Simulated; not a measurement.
An input:

Input:
```yaml
crystal:
  lattice:
    - [0.0, 3.3803345721, 3.3803345721]
    - [3.3803345721, 0.0, 3.3803345721]
    - [3.3803345721, 3.3803345721, 0.0]
  atoms:
    - { symbol: Sn, position: [0.0, 0.0, 0.0] }
    - { symbol: Mg, position: [0.25, 0.25, 0.25] }
    - { symbol: Mg, position: [0.75, 0.75, 0.75] }
kpoints:
  mp_grid: { grid: [5, 5, 5] }
hamiltonian:
  xc: hse06
  pseudopotentials: { kind: paw }
scf:
  n_extra_bands: 6
  occupations: { method: fixed }
output:
  eigenvalues: true
  eigenstates:
    e_range: [-9.0, 8.3]
    kpoints:
      - [0.0, 0.0, 0.0]  # VBM
      - [0.0, 0.5, 0.5]  # CBM
      - [0.0, 0.0, 0.0]  # GAMMA
      - [0.5, 0.0, 0.5]  # X
      - [0.5, 0.5, 0.5]  # L
      - [0.5, 0.25, 0.75]  # W
      - [0.375, 0.375, 0.75]  # K
      - [0.625, 0.25, 0.625]  # U
```

**Question.** How many symmetry operations and irreducible k-points will the run report?

**Answer.** 48 operations, 10 of 125 k-points.

**Question.** With a cutoff of 420 eV, how many plane waves at Γ?

**Answer.** 1459.

It took about 2.4 core-minutes (a rough figure) on shared server cores.

The points marked VBM and CBM come from a semilocal run.

Space group Fm-3m (fluorite or antifluorite type). Symmetry was held in the r²SCAN relaxation; of distortions, only those at the zone centre were tested. Spin–orbit coupling is left out wherever it is not named.

Potentials: the later of the program's two PAW sets.

The program is a plane-wave DFT code.
